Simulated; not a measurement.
A starting guess for SnPt:

```
CELL_PARAMETERS angstrom
      5.70486     0.00000     0.00000
     -2.85243     4.94056     0.00000
      0.00000     0.00000     4.60333
ATOMIC_POSITIONS crystal
  Pt 0.50000 0.00000 0.00000
  Pt 0.50000 0.50000 0.00000
  Pt 0.00000 0.50000 0.00000
  Sn 0.00000 0.00000 0.00000
  Sn 0.33333 0.66667 0.50000
  Sn 0.66667 0.33333 0.50000
```

What pressure does r²SCAN in a plane-wave PAW code find here?

-3.9 GPa.

Cell and atoms are relaxed under the start's symmetry. What changes?

The volume shrinks by 3.2 % and the energy changes by -13 meV/atom; space group P6/mmm. Structure at the end of this first relaxation, on a coarse k-mesh:
```
CELL_PARAMETERS angstrom
      5.70590     0.00000     0.00000
     -2.85295     4.94145     0.00000
      0.00000     0.00000     4.45228
ATOMIC_POSITIONS crystal
  Pt 0.50000 0.00000 0.00000
  Pt 0.50000 0.50000 0.00000
  Pt 0.00000 0.50000 0.00000
  Sn 0.00000 0.00000 0.00000
  Sn 0.33333 0.66667 0.50000
  Sn 0.66667 0.33333 0.50000
```

The cell is a constructed one: a structure type filled with these elements; neither database checked (COD, Materials Project) lists it. COD files the formula under space group No. 194, so this cell is another polymorph or a model. Whether it is the stable phase at ambient conditions was not checked. Symmetry was held in the r²SCAN relaxation; whether a distortion lowers the energy is not shown. No spin polarisation was allowed. Scalar-relativistic: spin–orbit coupling is off unless named, which matters more the heavier the elements.

Potentials: the earlier of the program's two PAW sets. The files were generated under PBE; for other functionals the program regenerates the frozen cores, and for LDA and PBEsol the local potential too.
